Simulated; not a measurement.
Input and command of a calculation (plane waves; scalar-relativistic PAW potentials unless the input names others):

```yaml
crystal:
  lattice:
    - [4.0612581061, 0.0, 0.0]
    - [-2.030629053, 3.5171526912, 0.0]
    - [0.0, 0.0, 6.7052936067]
  atoms:
    - { symbol: Si, position: [0.6666666667, 0.3333333333, 0.8748320682], spin: 2.0 }
    - { symbol: Si, position: [0.3333333333, 0.6666666667, 0.3748320682] }
    - { symbol: Ge, position: [0.6666666667, 0.3333333333, 0.5001669318] }
    - { symbol: Ge, position: [0.3333333333, 0.6666666667, 0.0001669318] }
basis:
  ecutwfc: 420
kpoints:
  mp_grid: { grid: [12, 12, 6] }
hamiltonian:
  xc: pbe
scf:
  occupations: { method: gaussian, width: 0.02 }
  max_iter: 80
output:
  forces: true
  eigenvalues: true
  stress: true
```

```bash
dft run input.yaml --threads 1 --pin off --max-ram 2560MiB --backend cpu --events-out ev --progress --plain --runs-dir out
```

**Question.** What is wrong with this input?

**Answer.** The program refuses it, because of a moment without spin polarisation (crystal.atoms[0].spin: not typed → 2.0). Without that key it is accepted.

Abridged log:
```
Error: inconsistent input (magnetization.spin_polarized): false but per-atom `spin:`, `per_species`, `initial_magnetization`, `magnetic_field`, or `spin_locking` is set
```